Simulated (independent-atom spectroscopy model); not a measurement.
## Ion backscattering of Eu₃GaP₃

Material: Eu₃GaP₃, density 5.886 g/cm³ (from a DFT-relaxed cell). Simulated ion backscattering from a thin film (Rutherford cross sections with L'Ecuyer screening, mean atomic weights, no energy loss or resonances); ideal resolution, and atoms about as light as the ion give no peak.

Conditions: 2 MeV ⁴He ions, scattering angle 170°.

```tsv
energy (keV)	assignment	relative intensity	kinematic factor	cross section (b/sr)
1194	P	5.6	0.5970	0.286
1592	Ga	8.1	0.7960	1.25
1801	Eu	100.0	0.9007	5.15
```

Q: How do the shares of the listed intensity compare with the atomic fractions?

A: Eu: 88.0 % of the intensity, 42.9 % of the atoms; Ga: 7.1 % of the intensity, 14.3 % of the atoms; P: 4.9 % of the intensity, 42.9 % of the atoms. The Rutherford cross section grows roughly as Z².
